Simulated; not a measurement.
# How far is this Zn5O from the hull?

Level of theory: DFT PBE, scalar-relativistic, plane waves, PAW. Settings: cutoff 420 eV, Γ-centred meshes spaced at most about 0.3 Å⁻¹, and about 0.25 Å⁻¹ or finer for metals (2π included), Gaussian smearing. No spin polarisation.

The zero of energy is the elements' standard structures at the same level (O₂ as a molecule); no fitted shifts are applied.

Temperature and zero-point effects are left out.

The competitors are the elements and 3 reference phases of this chemical system (from databases or known types: Zn5O12, ZnO, ZnO2), relaxed at the same level; other known phases may be missing.

The candidate was reached from: random cell.

```cif
data_structure
_symmetry_space_group_name_H-M 'P4/mmm'
_symmetry_Int_Tables_number 123
_cell_length_a 6.0579
_cell_length_b 6.0579
_cell_length_c 2.8675
_cell_angle_alpha 90.000
_cell_angle_beta 90.000
_cell_angle_gamma 90.000
_cell_volume 105.23
loop_
_atom_site_label
_atom_site_type_symbol
_atom_site_symmetry_multiplicity
_atom_site_Wyckoff_symbol
_atom_site_fract_x
_atom_site_fract_y
_atom_site_fract_z
_atom_site_occupancy
Zn1 Zn 4 k 0.27998 0.27998 0.50000 1
Zn2 Zn 1 b 0.00000 0.00000 0.50000 1
O1 O 1 c 0.50000 0.50000 0.00000 1
```

**Question.** Where does it stand against these competitors?

**Answer.** Not stable. Its formation energy is 0.091 eV/atom. The lowest competing mixture at this composition is this:

```
phase       space group   source  share of atoms  ΔE_f (eV/atom)
   Zn                 -  element          0.6667         -0.0039
  ZnO  P6_3mc (No. 186)      COD          0.3333          -1.424
```

The lowest database cell of Zn (-0.0039) lies slightly below the reference, hence the non-zero entry.

The mixture lies at -0.477 eV/atom, and the candidate lies 0.57 eV/atom above it. The candidate matches no cell in the subsets of the Crystallography Open Database and the Materials Project at hand. The margin is far too high for a likely synthesis.
